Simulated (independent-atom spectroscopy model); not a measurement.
Calculated for a thin film: kinematic factor at the mean atomic weight, Rutherford cross section in the laboratory frame with L'Ecuyer screening, area = atoms × cross section. Energy loss, isotope splitting and nuclear resonances are left out, resolution is ideal, and atoms about as light as the ion give no peak. Conditions: 0.2 MeV ¹H ions, scattering angle 170°.

Question: Which composition gives this spectrum?

| energy (keV) | relative intensity |
| --- | --- |
| 186.0 | 31.5 |
| 192.4 | 100.0 |

In this model the signal per atom, relative to the largest, is 0.315 for the peak at 186.0, 1.00 for the peak at 192.4.

A. Mn₂Rh
B. Mn₃Rh
C. MnRh
D. MnRh₂

Answer: C. Assignments: 186.0 Mn, 192.4 Rh. Intensity over signal per atom gives Mn 31.5/0.315 ≈ 100, Rh 100.0/1.00 ≈ 100, in the ratio 1 : 1.
